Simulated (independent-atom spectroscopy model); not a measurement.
Calculated for a thin film: kinematic factor at the mean atomic weight, Rutherford cross section in the laboratory frame with L'Ecuyer screening, area = atoms × cross section. Energy loss, isotope splitting and nuclear resonances are left out, resolution is ideal, and atoms about as light as the ion give no peak. Conditions: 2.3 MeV ⁴He ions, scattering angle 170°.

Task: Which composition gives this spectrum?

| energy (keV) | relative intensity |
| --- | --- |
| 834 | 2.3 |
| 1985 | 44.0 |
| 2100 | 100.0 |

In this model the signal per atom, relative to the largest, is 0.0113 for the peak at 834, 0.440 for the peak at 1985, 1.00 for the peak at 2100.

A. Lu₂AgO₂
B. Lu₃Ag₂O₂
C. Lu₂AgO₄
D. LuAgO₂

Result: D. Assignments: 834 O, 1985 Ag, 2100 Lu. Intensity over signal per atom gives O 2.3/0.0113 ≈ 200, Ag 44.0/0.440 ≈ 100, Lu 100.0/1.00 ≈ 100, in the ratio 2 : 1 : 1.
